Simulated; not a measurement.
A starting guess for CaO:

```xyz
2
Lattice="2.8470 0.0000 0.0000 0.0000 2.8470 0.0000 0.0000 0.0000 2.8470" Properties=species:S:1:pos:R:3 pbc="T T T"
Ca     0.0000     0.0000     0.0000
O      1.4235     1.4235     1.4235
```

Question: What pressure does PBE in a plane-wave PAW code find here?

Answer: 11.8 GPa.

Question: Cell and atoms are relaxed under the start's symmetry. What changes?

Answer: The volume grows by 9.5 % and the energy changes by -37 meV/atom; space group Pm-3m. Structure at the end of this first relaxation, on a coarse k-mesh:
```xyz
2
Lattice="2.9342 0.0000 0.0000 0.0000 2.9342 0.0000 0.0000 0.0000 2.9342" Properties=species:S:1:pos:R:3 pbc="T T T"
Ca     0.0000     0.0000     0.0000
O      1.4671     1.4671     1.4671
```

This is a known high-pressure phase of the composition, computed here at zero pressure and temperature. The PBE relaxation kept the symmetry of its start; whether a distortion lowers the energy is not shown.

Potentials: the earlier of the program's two PAW sets.
